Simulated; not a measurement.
**RuSe2: computed property card**

RuSe$_{2}$:
```
RuSe2
1.0
    5.99785     0.00000     0.00000
    0.00000     5.99785     0.00000
    0.00000     0.00000     5.99785
Ru Se
4 8
Cartesian
  0.00000   2.99892   2.99892
  2.99892   2.99892   0.00000
  2.99892   0.00000   2.99892
  0.00000   0.00000   0.00000
  2.27405   0.72487   5.27298
  3.72379   5.27298   0.72487
  0.72487   5.27298   2.27405
  5.27298   0.72487   3.72379
  5.27298   2.27405   0.72487
  0.72487   3.72379   5.27298
  3.72379   3.72379   3.72379
  2.27405   2.27405   2.27405
```

Space group Pa-3 (No. 205); conventional cell a = b = c = 5.9978 Å, α = β = γ = 90.00°.

Method: plane-wave PAW PBE. Structure relaxed to zero pressure with the same functional. Other levels are named where they apply.

**Cell and energy**

```
Property                                                      Result
-----------------------------------------------------  -------------
Volume per atom                                             17.98 Å³
Density                                                   7.97 g/cm³
Formation energy from the elements (no fitted shifts)  -0.42 eV/atom
```

**Electronic structure**

```
Item                                                                        Value
----------------------------------------  ---------------------------------------
Band gap                                                       0.26 eV (indirect)
Valence-band maximum                      on the Γ–X line, 82 % of the way from Γ
Conduction-band minimum                                                      at Γ
Smallest direct gap on the standard path                                  0.61 eV
```

The first step of the workflow began from a Materials Project structure, measured or hypothetical; the Crystallography Open Database files this formula in space group No. 205, but the cells were not matched. Its standing as an ambient phase is unchecked. Symmetry was held in the PBE relaxation; whether a distortion lowers the energy is not shown. No spin polarisation was allowed. The references are the lowest solids computed at this level, not always the standard phases. Scalar-relativistic: spin–orbit coupling is off unless named, which matters more the heavier the elements.

Potentials: the earlier of the program's two PAW sets.
